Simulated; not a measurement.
A starting guess for SrTe:

```xyz
2
Lattice="0.0000 3.2350 3.2350 3.2350 0.0000 3.2350 3.2350 3.2350 0.0000" Properties=species:S:1:pos:R:3 pbc="T T T"
Sr     0.0000     0.0000     0.0000
Te     3.2350     3.2350     3.2350
```

### Question
What pressure does DFT-PBE with PAW potentials find here?

### Answer
4.6 GPa.

### Question
Cell and atoms are relaxed under the start's symmetry. What changes?

### Answer
The volume grows by 12.0 % and the energy changes by -53 meV/atom; space group Fm-3m. Structure at the end of this first relaxation, on a coarse k-mesh:
```xyz
2
Lattice="0.0000 3.3596 3.3596 3.3596 0.0000 3.3596 3.3596 3.3596 0.0000" Properties=species:S:1:pos:R:3 pbc="T T T"
Sr     0.0000     0.0000     0.0000
Te     3.3596     3.3596     3.3596
```

The cell was relaxed with PBE under the symmetry of its start. Scalar-relativistic: spin–orbit coupling is off unless named, which matters more the heavier the elements.

Potentials: the later of the program's two PAW sets.
